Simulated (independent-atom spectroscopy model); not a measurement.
# Neutron scattering length density of Pt

Material: Pt, density 21.45 g/cm³ (nominal value). Computed from tabulated neutron scattering lengths and cross sections; absorption goes as the wavelength, and magnetic scattering is left out.

Wavelength 1.54 Å.

- Scattering length density: 6.36 × 10⁻⁶ Å⁻²
- Critical q: 0.0179 Å⁻¹
- Absorption coefficient: 0.584 cm⁻¹
- Incoherent coefficient: 0.00861 cm⁻¹
- N × coherent cross section (no crystal structure): 0.767 cm⁻¹
- 1/e length, absorption and incoherent: 16.9 mm
- X-ray scattering length density at Cu Kα (rₑNΣf₁, Henke): 138 × 10⁻⁶ Å⁻²
